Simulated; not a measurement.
Data:

SrZrO$_{3}$:
Space group R3c, hexagonal axes (No. 161); a = b = 5.8056 Å, c = 14.1271 Å, α = β = 90.00°, γ = 120.00°

| atom | site | symmetry | x | y | z |
|---|---|---|---|---|---|
| Sr | 6a | 3. | 0.0000 | 0.0000 | 0.2670 |
| Zr | 6a | 3. | 0.0000 | 0.0000 | 0.0116 |
| O | 18b | 1 | 0.0987 | 0.3375 | 0.0906 |
(The calculation used a cell of 10 atoms; values per cell refer to that cell.)

This is the PBEsol-relaxed structure.

Q: All from the unnamed program at the PBEsol level (PAW), unless another level is named. Predict the formation energy from the elements (no fitted shifts).

A: -3.33 eV/atom.

Q: Next, the band gap?

A: 3.76 eV (indirect).

Q: Give the HSE06 gap on the PBEsol cell.

A: 5.37 eV.

Q: Predict the weight of the valence-edge state by species (Voronoi cells).

A: O 96 %, Sr 3 %.

Q: And the weight of the conduction-edge state by species (Voronoi cells)?

A: Zr 58 %, O 34 %, Sr 8 %.

The start of the workflow was typed in or built on a structure type; neither database checked (COD, Materials Project) lists it. COD files the formula under space group No. 62, 63, 221, so this cell is another polymorph or a model. Its standing as an ambient phase is unchecked. The cell was relaxed with PBEsol under the symmetry of its start; phonons on a q-mesh show no instability. No spin polarisation was allowed. The references are the lowest solids computed at this level, not always the standard phases (solids in place of the gases). Spin–orbit coupling is left out wherever it is not named.

Potentials: the earlier of the program's two PAW sets. The files were generated under PBE; for other functionals the program regenerates the frozen cores, and for LDA and PBEsol the local potential too.
